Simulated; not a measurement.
Mo2CO2:
```
CELL_PARAMETERS angstrom
      2.87697     0.00000     0.00000
     -1.43849     2.49153     0.00000
      0.00000     0.00000    37.00000
ATOMIC_POSITIONS crystal
  O  0.00000 0.00000 0.43002
  Mo 0.66667 0.33333 0.46289
  C  0.00000 0.00000 0.50000
  Mo 0.33333 0.66667 0.53711
  O  0.00000 0.00000 0.56998
```
The layer is periodic in x and y and isolated along z.

In-plane strain on the PBE-relaxed layer, atoms relaxed; plane-wave PAW PBE. Strained cells keep their symmetry and size, so buckling under compression is not allowed; words on stability below refer to the unstrained layer.

```json
[
 {"strain x / y (%)": "-4 / -4", "ΔE (meV/atom)": "[?]", "tension xx (N/m)": "[?]", "tension yy (N/m)": "[?]", "thickness (Å)": "[?]", "work function (eV)": "[?]"},
 {"strain x / y (%)": "-2 / -2", "ΔE (meV/atom)": "19.2", "tension xx (N/m)": "-11.22", "tension yy (N/m)": "-11.22", "thickness (Å)": "5.24", "work function (eV)": "7.38"},
 {"strain x / y (%)": "-1 / 0", "ΔE (meV/atom)": "1.6", "tension xx (N/m)": "-3.70", "tension yy (N/m)": "-1.56", "thickness (Å)": "5.19", "work function (eV)": "7.34"},
 {"strain x / y (%)": "0 / 0", "ΔE (meV/atom)": "0.0", "tension xx (N/m)": "0.00", "tension yy (N/m)": "0.00", "thickness (Å)": "5.18", "work function (eV)": "7.34"},
 {"strain x / y (%)": "1 / 0", "ΔE (meV/atom)": "1.5", "tension xx (N/m)": "3.27", "tension yy (N/m)": "1.62", "thickness (Å)": "5.16", "work function (eV)": "7.32"},
 {"strain x / y (%)": "2 / 2", "ΔE (meV/atom)": "[?]", "tension xx (N/m)": "[?]", "tension yy (N/m)": "[?]", "thickness (Å)": "[?]", "work function (eV)": "[?]"},
 {"strain x / y (%)": "4 / 4", "ΔE (meV/atom)": "62.7", "tension xx (N/m)": "15.93", "tension yy (N/m)": "15.93", "thickness (Å)": "5.05", "work function (eV)": "6.97"}
]
```

Task: What belongs in the gaps?

Result: 
- -4 / -4, ΔE (meV/atom): 80.8
- -4 / -4, tension xx (N/m): -24.71
- -4 / -4, tension yy (N/m): -24.71
- -4 / -4, thickness (Å): 5.30
- -4 / -4, work function (eV): 7.39
- 2 / 2, ΔE (meV/atom): 16.8
- 2 / 2, tension xx (N/m): 8.81
- 2 / 2, tension yy (N/m): 8.81
- 2 / 2, thickness (Å): 5.12
- 2 / 2, work function (eV): 7.18

Space group P-3m1 (M2XT2 MXene (hcp sites)-type). The layer was typed in or built on a layer type; whether it exists free-standing was not checked. The cell was relaxed with PBE under the symmetry of its start; its stability against distortions is not shown here. No spin polarisation was allowed. No Hubbard U is applied. Scalar-relativistic: spin–orbit coupling is off unless named, which matters more the heavier the elements.

Potentials: the later of the program's two PAW sets.
